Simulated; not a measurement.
Unnamed-code input:

Unnamed-code input:
```yaml
crystal:
  lattice:
    - [-2.1780113418, 2.1780113418, 3.2752772823]
    - [2.1780113418, -2.1780113418, 3.2752772823]
    - [2.1780113418, 2.1780113418, -3.2752772823]
  atoms:
    - { symbol: Si, position: [0.0, 0.0, 0.0] }
    - { symbol: C, position: [0.75, 0.25, 0.5] }
    - { symbol: O, position: [0.4128300363, 0.2768307885, 0.4263465482] }
    - { symbol: O, position: [0.8504842402, 0.9864834881, 0.5736534518] }
    - { symbol: O, position: [0.7231692115, 0.1495157598, 0.1359992478] }
    - { symbol: O, position: [0.0135165119, 0.5871699637, 0.8640007522] }
kpoints:
  mp_grid: { grid: [9, 9, 9] }
hamiltonian:
  xc: r2scan
  pseudopotentials: { paw: { folder: ./paw }, kind: paw }
scf:
  occupations: { method: gaussian, width: 0.01 }
relax:
  f_tol: 0.002
  max_steps: 60
  cell: { stress_tol: 0.03 }
output: { eigenvalues: true }
```

Output (shortened):

```
Relaxation: its limit of steps is 60 (relax.max_steps)
Pseudopotentials: kind: paw
Pseudopotential: Si, paw, valence charge 4
Pseudopotential: C, paw, valence charge 4
Pseudopotential: O, paw, valence charge 6
Functional definition: r2SCAN
Crystal: 6 atoms, lattice volume = 62.148 Å³
Basis set: ecut = 500 eV, 1563 PW (Γ), exchange–correlation on 144×144×144 points (64 copies of the dense FFT grid, shifted against one another)
Bands: 22, of which v1, the nominal top of the filled ones, is band 16 counted from 1 (15 counted from 0)
Symmetry: 4 space group operations
Space group: I-4 (ITA 82), of the structure as read, at distance tolerance 4.0e-5 Å
k-points: 105 of 729 (time reversal used)
PAW frozen core: Si, regenerated for the run's functional
PAW frozen core: C, regenerated for the run's functional
PAW frozen core: O, regenerated for the run's functional
Initial density: superposition of atomic densities (chi_scale 0.1, normalization cell, long waves kept (reshape's long-wave potential 0.01 eV rms))
Initial wavefunctions: pseudopotential atomic-orbital guess
Eigensolver: davidson
Functional: x = r2scan, c = r2scan; τ floored in thin density (d = 2e-4 eV/Å³)
all-band conjugate gradients solve this SCF's bands
SCF 1 converged in 8 iterations: F = -3166.396610 eV  dr2 = 5.02e-9
relax step   1: F+E_penalty+E_count = -3166.39660984 eV  Δ(F+E_penalty+E_count) = +0.000e0 eV  max|allowed force component| = 2.314e-3 eV/Å  Δτ_max = 0.0000 Å  P = +0.008 GPa  Ω = 62.148 Å³  (8 SCF iters, dr2 threshold 1.00e-7 eV, accepted)
density extrapolation: transplant  |δρ|_rms = 8.513e-2 e/Å³  SAD shift = 1.760e-4 e/Å³
Crystal: 6 atoms, lattice volume = 62.146 Å³
Initial density: handed on by an earlier stage of this run
Initial wavefunctions: those handed on with the density
SCF 2 converged in 4 iterations: F = -3166.396613 eV  dr2 = 1.06e-10
relax step   2: F+E_penalty+E_count = -3166.39661257 eV  Δ(F+E_penalty+E_count) = -2.731e-6 eV  max|allowed force component| = 1.300e-3 eV/Å  Δτ_max = 0.0001 Å  P = +0.006 GPa  Ω = 62.146 Å³  energy of the carried Pulay correction = +1.792e-6 eV  (4 SCF …
Crystal: 6 atoms, lattice volume = 62.146 Å³
Initial wavefunctions: pseudopotential atomic-orbital guess (no wavefunctions were taken with the density)
SCF 3 converged in 5 iterations: F = -3166.396607 eV  dr2 = 1.57e-12
relax step   3: F+E_penalty+E_count = -3166.39660727 eV  Δ(F+E_penalty+E_count) = +5.298e-6 eV  max|allowed force component| = 1.301e-3 eV/Å  Δτ_max = 0.0000 Å  P = +0.007 GPa  Ω = 62.146 Å³  stress off target by 1.28e-2 GPa  SCF on the basis re-selected at …
SCF converged after 5 iterations
Stability not checked: this state was not tested for a lower state beside it, because too few of the mixer's solves of this state at the end of the SCF gave a …
Free energy (F): -3166.396607 eV
Harris-Foulkes:  -3166.396607 eV  (|F-HF|=2.73e-12)
Internal energy: -3166.396607 eV  (E = F + TS)
E sigma→0 (E₀):  -3166.396607 eV
Fermi energy:    6.596708 eV
--- Per-component energies (eV) ---
  E_band       = -167.044441
  E_kinetic    = 820.489159
  E_local      = -2031.063576  (includes V_loc(G=0)·N_el)
  E_nonlocal   = 250.947267
  E_hartree    = 739.138767
  E_xc         = -383.269600
  E_vxc        = -525.812116  (∫ρ·V_xc dr)
  E_paw        = -1281.781965  (= ΣΔE_a)
  E_vpaw       = -193.057631  (= ΣTr[D̂ρ^β])
  E_aug_tail   = 0.001113  (compensation charges beyond the density's cutoff)
  E_vtau       = 33.173802  (kinetic-family band-sum trace: ∫τ·v_τ [+ j·A + Jᵃ·Aᵃ] dr)
  E_ewald      = -1280.628802
  E_core_change = -0.228972  (= ΣΔE_core)
  E_smearing   =  0.000000  (= −TS)
  E_closure    = 0.000000  (closes the sum)
  Σ components = -3166.396607   (vs F -3166.396607, Δ=0.00e0)
--- Forces (eV/Å), atoms counted from 1 ---
  atom   1  Si     0.00000000     0.00000000     0.00000000
  atom   2  C      0.00000000     0.00000000     0.00000000
  atom   3  O      0.00097808     0.00095831     0.00130132
  atom   4  O     -0.00097808    -0.00095831     0.00130132
  atom   5  O      0.00095831    -0.00097808    -0.00130132
  atom   6  O     -0.00095831     0.00097808    -0.00130132
  max |Σ_I F_I| component: 7.63e-17 eV/Å
--- Stress (GPa, compression-positive) ---
        0.003385      -0.000005       0.000000
        0.000005       0.003385       0.000000
        0.000000       0.000000       0.012817
  P = ⅓ Tr σ = 0.0065 GPa (0.065 kbar)
  The stress holds the Pulay correction. Without it, at fixed plane waves, as pw.x and ABINIT print it: P = -0.1328 GPa
  The stress includes an estimate of the error left by incomplete SCF convergence (largest component  0.0000 GPa …
--- Band table (eV; the first three rows and the last of 105) ---
  k-point 0: bands = ["-20.4605", "-16.3375", "-16.3375", "-16.0742", "-9.1452", "-5.0644", "-5.0644", "-4.3425", "-0.7522", "0.3578", "0.8202", "1.5335", "1.5335", "1.7182", "2.3165", "2.3165", "10.5541", "11.9690", "14.1696", "14.1696", "15.5249", "16.8751"]…
  k-point 1: bands = ["-20.4062", "-16.4499", "-16.3480", "-16.0977", "-8.9848", "-5.1915", "-4.9695", "-4.2694", "-0.7877", "0.4167", "0.8791", "1.3280", "1.5017", "1.6305", "2.3230", "2.3443", "10.8932", "12.1258", "13.9002", "14.1454", "15.4900", "16.5892"]…
  k-point 2: bands = ["-20.2577", "-16.7309", "-16.3715", "-16.1652", "-8.5513", "-5.4989", "-4.7128", "-4.1318", "-0.8633", "0.5215", "0.6564", "1.0237", "1.4358", "1.6246", "2.3601", "2.4106", "11.6852", "12.4341", "13.3846", "14.2998", "15.3114", "16.1013"]…
  k-point 104: bands = ["-19.8719", "-17.3015", "-16.4502", "-16.4349", "-6.9096", "-5.7040", "-4.2785", "-4.2074", "-0.5795", "-0.5302", "0.0825", "0.5669", "0.7816", "1.4422", "2.6235", "2.6300", "12.7247", "12.9474", "13.2545", "13.4874", "14.7185", "16.9548"]
  band table: 22 of 22 bands, residual norms ≤ 1.0e-3 eV
--- Relaxed structure (2 steps of the walk, 2 accepted, 1 SCFs on fresh bases) ---
  F+E_penalty+E_count = -3166.39660727 eV   max|allowed force component| = 1.301e-3 eV/Å   (the final SCF, on the basis selected at the relaxed cell)
to start a new deck from the relaxed geometry:
  cell:  # Å, volume = 62.1461 Å³
    - [-2.177906750597357, 2.177906750597357, 3.27548330299185]
    - [2.177906750597357, -2.177906750597357, 3.27548330299185]
    - [2.177906750597357, 2.177906750597357, -3.27548330299185]
  atoms:
    - { symbol: Si, position: [3.46892841596561e-18, -2.19730343939655e-17, 0.0] }
    - { symbol: C, position: [0.7500000000000001, 0.24999999999999994, 0.5000000000000001] }
    - { symbol: O, position: [0.41283822999400666, 0.2768501624892228, 0.4263686020629081] }
    - { symbol: O, position: [0.850481560426315, 0.9864696279310987, 0.5736313979370922] }
    - { symbol: O, position: [0.7231498375107772, 0.14951843957368516, 0.13598806750478382] }
    - { symbol: O, position: [0.013530372068901425, 0.5871617700059937, 0.8640119324952165] }
```

Cost: roughly 2.4 core-minutes on shared cores.

The start of the workflow was typed in or built on a structure type; neither database checked (COD, Materials Project) lists it. Whether it is the stable phase at ambient conditions was not checked. The cell was relaxed with r²SCAN under the symmetry of its start; whether a distortion lowers the energy is not shown.

Potentials: the earlier of the program's two PAW sets. The files were generated under PBE; for other functionals the program regenerates the frozen cores, and for LDA and PBEsol the local potential too.

The unnamed code is a plane-wave DFT program.
